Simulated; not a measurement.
The relaxed structure here is a generated cell of Ta2Si: the first start was made by a random draw of sites in a space group, and the end was not matched to a known phase here, so it may be hypothetical.

A relaxed structure of Ta₂Si. The numbers are results of r2SCAN (plane waves to 500 eV, PAW, scalar-relativistic), not measurements.

```
CELL_PARAMETERS angstrom
      2.79436     0.00000     0.00000
      0.00000     2.79436     0.00000
      0.00000     0.00000     6.51702
ATOMIC_POSITIONS crystal
  Si 0.50000 0.50000 0.50000
  Ta 0.00000 0.00000 0.79205
  Ta 0.00000 0.00000 0.20795
```

Determine the symmetry and give the standard cell with its independent sites.

Space group P4/mmm (No. 123); a = b = 2.794 Å, c = 6.517 Å, α = β = γ = 90.00°

```csv
atom,site,symmetry,x,y,z
Si,1d,4/mmm,0.5000,0.5000,0.5000
Ta,2g,4mm,0.0000,0.0000,0.2080
```

Give the shortest distances between elements (the closest pairs, up to four, under 3.6 Å).

Ta–Ta 2.71 Å; Si–Ta 2.74 Å; Si–Si 2.79 Å.

* **Volume per atom**: 16.96 Å³
* **Band gap**: no gap (metallic)
* **Density of states at the Fermi level**: about 0.62 states/eV/atom (0.05 eV Fermi–Dirac broadening, 17×17×7 k-mesh)

No spin polarisation in the result.

The run could not lose the symmetry of its start, so the end can be a saddle point.
